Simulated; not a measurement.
With DFT-LDA with PAW potentials, HfO2 in the tetragonal phase (P4_2/nmc; Hf on 2a, O on 4d) relaxes to a = 3.537 Å, c = 5.103 Å. Against the elements it lies at -3.63 eV/atom, with no fitted shifts.

It is gapped at this level: 4.49 eV (indirect). The valence maximum lies at A and the conduction minimum at Γ. The electron mass is 0.76, 0.76, 0.98 mₑ (principal values).

The bulk modulus is 214 GPa. The relaxed-ion elastic constants in GPa are C11 = 418, C12 = 254, C13 = 84.9, C33 = 364, C44 = 37.4, C66 = 191. The elastic constants imply a Debye temperature near 423 K. Perturbation theory gives ε∞ = 5.37 (xx = yy), 4.90 (zz). Letting the ions move raises it to ε0 = 76.2 (xx = yy), 18.1 (zz). Born charges are Hf +5.35, O -2.68 e. The phonon dispersion is stable (no imaginary branch). Without the LO–TO term the highest mode at Γ lies at 676 cm⁻¹.

This is a known high-temperature phase of the composition, computed here at zero pressure and temperature. The cell was relaxed with LDA under the symmetry of its start. No spin polarisation was allowed. The references are the lowest solids computed at this level, not always the standard phases (solids in place of the gases). Scalar-relativistic: spin–orbit coupling is off unless named, which matters more the heavier the elements.

Potentials: the earlier of the program's two PAW sets. The files were generated under PBE; for other functionals the program regenerates the frozen cores, and for LDA and PBEsol the local potential too.
